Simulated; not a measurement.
NbIr:
```
NbIr
1.0
    2.87205     0.00000     0.00000
    0.00000     2.87205     0.00000
    0.00000     0.00000     3.89309
Ir Nb
1 1
Cartesian
  0.00000   0.00000   0.00000
  1.43602   1.43602   1.94654
```

Relaxed with PBE. Special points in fractions of this cell's reciprocal vectors: Γ (0.000, 0.000, 0.000); X (0.000, 0.500, 0.000); M (0.500, 0.500, 0.000); Z (0.000, 0.000, 0.500); R (0.000, 0.500, 0.500); A (0.500, 0.500, 0.500).

Problem. List the band energies nearest the Fermi level at these points for PBE (plane waves, PAW).

Solution. In eV from the Fermi level; about four levels below and three above (degenerate sets whole), none deeper than 8.9 eV; points with the same levels are listed once.

```json
[
 {"k": "Γ", "below": "-2.19 -2.19 -0.93 -0.28", "above": "1.45 3.71 4.29"},
 {"k": "X", "below": "-1.78 -1.73 -1.51 -1.00", "above": "1.14 2.59 2.66"},
 {"k": "M", "below": "-5.86 -5.77 -5.16 -5.16", "above": "1.35 1.99 2.80 2.80"},
 {"k": "Z", "below": "-1.94 -1.30 -1.30 -0.06", "above": "0.93 1.73 1.73"},
 {"k": "R", "below": "-2.55 -2.52 -2.29 -0.44", "above": "0.48 1.19 1.59"},
 {"k": "A", "below": "-3.37 -3.37 -2.08 -2.08 -1.27", "above": "1.36 2.43 5.75"}
]
```

Space group P4/mmm (L1₀ or tetragonal B2). The workflow started from an entry of the Crystallography Open Database (COD). Its standing as an ambient phase is unchecked. Symmetry was held in the PBE relaxation; its stability against distortions is not shown here. The run is not spin-polarised. Scalar-relativistic: spin–orbit coupling is off unless named, which matters more the heavier the elements.

Potentials: the later of the program's two PAW sets.
